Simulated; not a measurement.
Given:

Hf₃Co₂Si₃:
```
CELL_PARAMETERS angstrom
      1.90824    -4.93284     0.00000
      1.90824     4.93284     0.00000
      0.00000     0.00000    12.75517
ATOMIC_POSITIONS crystal
  Hf 0.92385 0.07615 0.88347
  Hf 0.07615 0.92385 0.11653
  Hf 0.07615 0.92385 0.38347
  Hf 0.92385 0.07615 0.61653
  Hf 0.63328 0.36672 0.75000
  Hf 0.36672 0.63328 0.25000
  Co 0.77963 0.22037 0.41965
  Co 0.22037 0.77963 0.58035
  Co 0.22037 0.77963 0.91965
  Co 0.77963 0.22037 0.08035
  Si 0.61073 0.38927 0.95763
  Si 0.38927 0.61073 0.04237
  Si 0.38927 0.61073 0.45763
  Si 0.61073 0.38927 0.54237
  Si 0.33323 0.66677 0.75000
  Si 0.66677 0.33323 0.25000
```
The run is spin-polarised; directions of the spins, atom by atom: 0 0 0 0 0 0 ↑ ↑ ↑ ↑ 0 0 0 0 0 0.

This is the r²SCAN-relaxed structure.

Task: All from DFT-r²SCAN with PAW potentials, unless another level is named. Give the electronic character.

Result: metallic (no gap).

Task: Predict the formation energy from the elements (no fitted shifts).

Result: -0.82 eV/atom.

Task: Give the density of states at the Fermi level.

Result: 0.50 states/eV per atom (mean over ±0.08 eV).

Space group Cmcm. The first step of the workflow began from a Materials Project structure, measured or hypothetical; the Crystallography Open Database copy checked does not list it. Whether it is the stable phase at ambient conditions was not checked. Symmetry was held in the r²SCAN relaxation; its stability against distortions is not shown here. Magnetic state: ferromagnetic, chosen from 3 collinear starts compared on coarse meshes (ties went to the first, and starts can fall back to one state), not a proven ground state. Other orbital occupations within this spin state were not tried. The references are the lowest solids computed at this level, not always the standard phases. Spin–orbit coupling is left out wherever it is not named.

Potentials: the later of the program's two PAW sets.
